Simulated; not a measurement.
The relaxed structure here is a generated cell of Ti: the first start was made by a random draw of sites in a space group, and the end was not matched to a known phase here, so it may be hypothetical. Known forms of Ti include space group No. 194.

A relaxed structure of Ti. Space group P4/mmm (No. 123). The numbers are results of r2SCAN (plane waves to 500 eV, PAW, scalar-relativistic), not measurements.

```xyz
4
Lattice="3.3920 0.0000 0.0000 0.0000 3.3920 0.0000 0.0000 0.0000 5.9882" Properties=species:S:1:pos:R:3 pbc="T T T"
Ti     0.0000     0.0000     2.9941
Ti     0.0000     0.0000     0.0000
Ti     1.6960     1.6960     1.5542
Ti     1.6960     1.6960     4.4340
```

| Property | Result |
|---|---|
| Volume per atom | 17.22 Å³ |
| Band gap | zero (metallic) |
| Density of states at the Fermi level | about 1.8 states/eV/atom (0.05 eV Fermi–Dirac broadening, 14×14×8 k-mesh) |
| Shortest distances | Ti–Ti 2.80 Å |
| k-mesh | 14×14×8 |

No spin polarisation in the result.

The run could not lose the symmetry of its start, so the end can be a saddle point.
